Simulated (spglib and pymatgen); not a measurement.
Simulated powder pattern, Cu Kα, λ = 1.54184 Å (kinematic, ideal powder, no thermal factors, no anomalous dispersion; the 14 strongest lines at most, above 1 %, up to 2θ = 90°):

| 2θ (°) | I/Imax (%) |
|---|---|
| 28.01 | 100 |
| 40.02 | 76 |
| 49.56 | 27 |
| 57.89 | 13 |
| 65.52 | 35 |
| 72.70 | 25 |
| 86.38 | 8.2 |

### Question
Pick the candidate that matches the pattern.
(A) TePb, Fm-3m (No. 225), a = b = c = 6.5418 Å, α = β = γ = 90.00°
(B) BeTe, F-43m (No. 216), a = b = c = 5.6629 Å, α = β = γ = 90.00°
(C) SnTe, Fm-3m (No. 225), a = b = c = 6.3716 Å, α = β = γ = 90.00°
(D) TiTe2, P-3m1 (No. 164), a = b = 3.8242 Å, c = 6.7183 Å, α = β = 90.00°, γ = 120.00°

### Answer
C, SnTe, Fm-3m (No. 225), a = b = c = 6.3716 Å, α = β = γ = 90.00°

Other candidates: TePb, DFT-relaxed, Materials Project mp-19717; BeTe, DFT-relaxed, Materials Project mp-252; TiTe2, DFT-relaxed, Materials Project mp-1907.

The structure is the DFT-relaxed one (GGA, GGA+U or r2SCAN) of Materials Project entry mp-1883. By spglib and pymatgen, symprec 0.01 Å.
